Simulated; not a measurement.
Ta2C (P-3m1) was relaxed and computed twice (plane waves, PAW), once with LDA and once with PBEsol.

```csv
,run 1,run 2
cell,"a = b = 3.076 Å, c = 4.891 Å, α = β = 90.00°, γ = 120.00°","a = 3.095 Å, b = 3.095 Å, c = 4.922 Å, α = 90.00°, β = 90.00°, γ = 120.00°"
ΔH_f (eV/atom),-0.65,-0.66
B₀ by P(V) fit (GPa),282,272
K_Hill (GPa),282,272
G_Hill (GPa),147,147
"highest Γ mode, no LO–TO term (cm⁻¹)",674,666
Θ_D (K),430,431
```

Which run used which functional?

Run 1 is LDA, run 2 is PBEsol.

Standing as an ambient phase not checked: Ta2C, P-3m1 (Ta on 2d, C on 1a). All cells were relaxed under the symmetry of their starts (and spin orders); stability against distortions was not tested throughout. Rows with no word on spin ran without spin polarisation. Spin–orbit coupling is left out wherever it is not named.

Potentials: the later of the program's two PAW sets.

The program is a plane-wave DFT code.

Formation energies count from the lowest solids of the elements computed at the same level, not from gases.
